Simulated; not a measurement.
Here is the system:

TiV₂O₅:
```xyz
16
Lattice="2.9791 0.0000 0.0000 0.0000 11.7684 0.0000 0.0000 0.0000 4.9633" Properties=species:S:1:pos:R:3 pbc="T T T"
V      0.0000     1.7257     2.0626
V      0.0000    10.0427     2.0626
V      1.4895     4.1585     2.9007
V      1.4895     7.6098     2.9007
O      0.0000     0.0000     3.0338
O      1.4895     5.8842     1.9295
O      0.0000     1.2118     0.3340
O      0.0000    10.5566     0.3340
O      1.4895     4.6724     4.6292
O      1.4895     7.0959     4.6292
O      1.4895     2.1662     3.1439
O      1.4895     9.6021     3.1439
O      0.0000     3.7179     1.8193
O      0.0000     8.0504     1.8193
Ti     0.0000     5.8842     0.4269
Ti     1.4895     0.0000     4.5363
```
The run is spin-polarised; directions of the spins, atom by atom: ↑ ↑ ↑ ↑ 0 0 0 0 0 0 0 0 0 0 ↑ ↑.

This is the PBE+D3(BJ)-relaxed structure.

Q: All from PBE+D3(BJ) in a plane-wave PAW code, unless another level is named. Predict the electronic character.

A: metallic (no gap).

Q: Next, the formation energy from the elements (no fitted shifts)?

A: -2.27 eV/atom.

Q: What about the density of states at the Fermi level?

A: 0.27 states/eV per atom (mean over ±0.08 eV).

Space group Pmmn. The cell is a constructed one: a structure type filled with these elements; neither database checked (COD, Materials Project) lists it. Whether it is the stable phase at ambient conditions was not checked. The PBE+D3(BJ) relaxation kept the symmetry of its start; its stability against distortions is not shown here. Magnetic state: ferromagnetic, chosen from 4 collinear starts compared on coarse meshes (ties went to the first, and starts can fall back to one state), not a proven ground state. No Hubbard U is applied. The compound may be a true metal, but semilocal functionals without U, or a wrong spin order, can also close a gap. The references are the lowest solids computed at this level, not always the standard phases (solids in place of the gases).

Potentials: the later of the program's two PAW sets.
